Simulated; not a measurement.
NaSnN:
```
NaSnN
1.0
    3.33150     0.00000     0.00000
   -1.66575     2.88516     0.00000
    0.00000     0.00000    10.88102
Sn Na N
2 2 2
Direct
  0.00000   0.00000   0.00114
  0.00000   0.00000   0.50114
  0.33333   0.66667   0.24440
  0.66667   0.33333   0.74440
  0.66667   0.33333   0.09910
  0.33333   0.66667   0.59910
```

Relaxed with r²SCAN. Special points in fractions of this cell's reciprocal vectors: Γ (0.000, 0.000, 0.000); M (0.500, 0.000, 0.000); K (0.333, 0.333, 0.000); A (0.000, 0.000, 0.500); L (0.500, 0.000, 0.500); H (0.333, 0.333, 0.500).

Problem. List the band energies nearest the valence-band maximum at these points for r²SCAN in a plane-wave PAW code.

Solution. In eV from the valence-band maximum; about four levels below and three above (degenerate sets whole), none deeper than 8.9 eV; points with the same levels are listed once.

```json
[
 {"k": "Γ", "below": "-0.85 -0.85 -0.84 -0.84 -0.27", "above": "1.47 2.94 5.87"},
 {"k": "M", "below": "-2.05 -2.05 -0.73 -0.55", "above": "1.74 2.32 5.41"},
 {"k": "K", "below": "-2.35 -2.35 -0.45 -0.01", "above": "2.76 2.76 4.22 4.22"},
 {"k": "A", "below": "-0.85 -0.85 -0.85 -0.85", "above": "2.33 2.33 6.16 6.16"},
 {"k": "L", "below": "-2.05 -2.05 -0.68 -0.68", "above": "2.09 2.09 5.30 5.30"},
 {"k": "H", "below": "-2.34 -2.34 -0.24 -0.24", "above": "2.69 2.69 4.34 4.34"}
]
```

Space group P6_3mc. The workflow started from an entry of the Crystallography Open Database (COD, 220 K). Its standing as an ambient phase is unchecked. The cell was relaxed with r²SCAN under the symmetry of its start; whether a distortion lowers the energy is not shown. Scalar-relativistic: spin–orbit coupling is off unless named, which matters more the heavier the elements.

Potentials: the later of the program's two PAW sets.
